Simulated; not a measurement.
ScF3 (ReO3 type, Pm-3m) at seven volumes, plane-wave PAW PBEsol, scaled uniformly. One row is withheld.

| V (Å³/atom) | P (GPa) | gap on the k-mesh (eV) |
|---|---|---|
| 14.794 | 11.18 | 6.77 |
| 15.282 | 6.82 | 6.61 |
| 15.770 | 3.13 | 6.45 |
| 16.258 | -0.01 | 6.29 |
| 16.745 | ? | ? |
| 17.233 | -4.95 | 5.98 |
| 17.721 | -6.88 | 5.84 |

### Question
Fit the shown pressures and predict the withheld one.

### Answer
P = (3/2)B₀(x^(7/2) − x^(5/2))[1 + (3/4)(B′ − 4)(x − 1)] with x = (V₀/V)^(2/3). Least squares on the six rows gives V₀ = 16.256 Å³/atom, B₀ = 96.4 GPa, B′ = 4.40. At V = 16.745, x = 0.9804 and P = -2.68 GPa. The run itself gave -2.68 GPa.

### Question
Do the same for the gap.

### Answer
A parabola in y = ln(V/V₀) gives E_g = 6.29 + (-5.2)y + (-1)y² eV; at y = 0.0296 that is 6.14 eV. The run gave 6.14 eV.

The workflow started from a Materials Project entry (that database holds measured and hypothetical structures alike); the Crystallography Open Database files this formula in space group No. 221, but the cells were not matched. Its standing as an ambient phase is unchecked. Symmetry was held in the PBEsol relaxation; its stability against distortions is not shown here. No spin polarisation was allowed.

Potentials: the earlier of the program's two PAW sets. The files were generated under PBE; for other functionals the program regenerates the frozen cores, and for LDA and PBEsol the local potential too.
